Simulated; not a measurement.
NaInSe$_{2}$ (space group R-3m)

```yaml
crystal:
  lattice:
    - [1.98533, 1.14623, 6.96547]
    - [-1.98533, 1.14623, 6.96547]
    - [0.00000, -2.29246, 6.96547]
  atoms:
    - { symbol: Na, position: [0.50000, 0.50000, 0.50000] }
    - { symbol: In, position: [0.00000, 0.00000, 0.00000] }
    - { symbol: Se, position: [0.74032, 0.74032, 0.74032] }
    - { symbol: Se, position: [0.25968, 0.25968, 0.25968] }
```

Grid over V/V₀ and (c/a)/(c/a)₀, subscript 0 meaning the relaxed cell; the conventional c axis lies along z; no internal relaxation.

These are PBEsol (plane waves to 420 eV, PAW, scalar-relativistic) values and carry that method's errors. k mesh 10×10×10 (Γ-centred), Fermi-Dirac smearing 0.05 eV. Compression counts positive. As the atoms are clamped, bonds stretch with the cell, which overstates energies and stresses. NaInSe2 was relaxed with its symmetry unable to fall.

```
σxx (GPa)             V/V₀ = 0.960  V/V₀ = 0.980  V/V₀ = 1.000  V/V₀ = 1.020  V/V₀ = 1.040
--------------------  ------------  ------------  ------------  ------------  ------------
(c/a)/(c/a)₀ = 0.920             ?         -0.33         -1.48         -2.49         -3.40
(c/a)/(c/a)₀ = 0.960             ?          0.40         -0.77         -1.80         -2.72
(c/a)/(c/a)₀ = 1.000          2.51          1.18          0.00         -1.05         -1.99
(c/a)/(c/a)₀ = 1.040          3.37          2.02          0.82         -0.25         -1.20
(c/a)/(c/a)₀ = 1.080          4.27          2.91             ?          0.60         -0.37
```

Q: What belongs in the gaps?

A: 
- (c/a)/(c/a)₀ = 0.920, V/V₀ = 0.960: 0.95
- (c/a)/(c/a)₀ = 0.960, V/V₀ = 0.960: 1.70
- (c/a)/(c/a)₀ = 1.080, V/V₀ = 1.000: 1.69

(A scan under strain: stresses follow from slopes of the energy per volume, elastic moduli from its curvatures.)
